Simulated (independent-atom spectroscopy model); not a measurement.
CaNi₂: neutron scattering length density

Material: CaNi₂, density 5.782 g/cm³ (from a DFT-relaxed cell). Computed from tabulated neutron scattering lengths and cross sections; absorption goes as the wavelength, and magnetic scattering is left out.

Wavelength 0.5 Å.

```
Scattering length density                                : 5.59 × 10⁻⁶ Å⁻²
Critical q                                               : 0.0168 Å⁻¹
Absorption coefficient                                   : 0.0579 cm⁻¹
Incoherent coefficient                                   : 0.231 cm⁻¹
N × coherent cross section (no crystal structure)        : 0.650 cm⁻¹
1/e length, absorption and incoherent                    : 34.6 mm
X-ray scattering length density at Cu Kα (rₑNΣf₁, Henke) : 43.9 × 10⁻⁶ Å⁻²
```
